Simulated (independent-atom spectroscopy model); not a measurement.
Line intensities are computed for a thin foil, without absorption or detector efficiency. Only a fixed set of main lines is modelled (Kα, Kβ; from Sc Lℓ, Lη, Lα, Lβ1-4,6,15, Lγ1-3; from Gd Mα and Mβ, which are rough), and Siegbahn partners within 80 eV are merged at their weighted mean. Lines under 0.5 % are left out. Conditions: 200 keV beam, spectrum up to 20 keV.

Q: Every element of the compound shows at least one peak. Which elements are present, and in what ratio?

| energy (keV) | relative intensity |
| --- | --- |
| 0.277 | 17.9 |
| 0.957 | 2.3 |
| 0.984 | 0.95 |
| 1.098 | 44.1 |
| 1.125 | 20.1 |
| 1.193 | 2.5 |
| 1.902 | 3.8 |
| 1.996 | 1.1 |
| 2.166 | 100.0 |
| 2.257 | 35.9 |
| 2.312 | 0.64 |
| 2.329 | 8.1 |
| 2.367 | 2.4 |
| 2.462 | 0.89 |
| 2.664 | 1.2 |
| 9.243 | 40.6 |
| 10.263 | 5.7 |
| 16.521 | 16.1 |
| 16.615 | 30.8 |
| 18.617 | 7.8 |
| 18.952 | 1.1 |

In this model the signal per atom, relative to the largest, is 0.358 for the peak at 0.277, 0.882 for the peak at 1.098, 1.00 for the peak at 2.166.

A: Nb₂GaC. Assignments: 0.277 C Kα1,2, 0.957 Ga Lℓ, 0.984 Ga Lη, 1.098 Ga Lα1,2, 1.125 Ga Lβ1, 1.193 Ga Lβ3,4, 1.902 Nb Lℓ, 1.996 Nb Lη, 2.166 Nb Lα1,2, 2.257 Nb Lβ1, 2.312 Nb Lβ6, 2.329 Nb Lβ3,4, 2.367 Nb Lβ2,15, 2.462 Nb Lγ1, 2.664 Nb Lγ2,3, 9.243 Ga Kα1,2, 10.263 Ga Kβ1,3, 16.521 Nb Kα2, 16.615 Nb Kα1, 18.617 Nb Kβ1,3, 18.952 Nb Kβ2. Intensity over signal per atom gives C 17.9/0.358 ≈ 50, Ga 44.1/0.882 ≈ 50, Nb 100.0/1.00 ≈ 100, in the ratio 1 : 1 : 2.
